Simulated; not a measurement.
Ge₃N₄ in space group Fd-3m (No. 227; Ge on 16c, Ge on 8b, N on 32e) at seven volumes, PBEsol in a plane-wave PAW code, the cubic cell held fixed and the atoms relaxed at each. One row is withheld.

```csv
V (Å³/atom),P (GPa),gap on the k-mesh (eV)
9.063,27.42,2.46
9.361,?,?
9.660,7.65,2.23
9.959,0.01,2.14
10.258,-6.42,1.86
10.556,-11.81,1.50
10.855,-16.33,1.16
```

Q: Fit the shown pressures and predict the withheld one.

A: P = (3/2)B₀(x^(7/2) − x^(5/2))[1 + (3/4)(B′ − 4)(x − 1)] with x = (V₀/V)^(2/3). Least squares on the six rows gives V₀ = 9.959 Å³/atom, B₀ = 233 GPa, B′ = 4.72. At V = 9.361, x = 1.0421 and P = 16.70 GPa. The run itself gave 16.70 GPa.

Q: Do the same for the gap.

A: A parabola in y = ln(V/V₀) gives E_g = 2.09 + (-7.5)y + (-39)y² eV; at y = -0.0619 that is 2.41 eV. The run gave 2.34 eV, so one smooth curve does not hold; the edges may move to other bands or points.

The PBEsol relaxation kept the symmetry of its start. Spin–orbit coupling is left out wherever it is not named.

Potentials: the later of the program's two PAW sets.
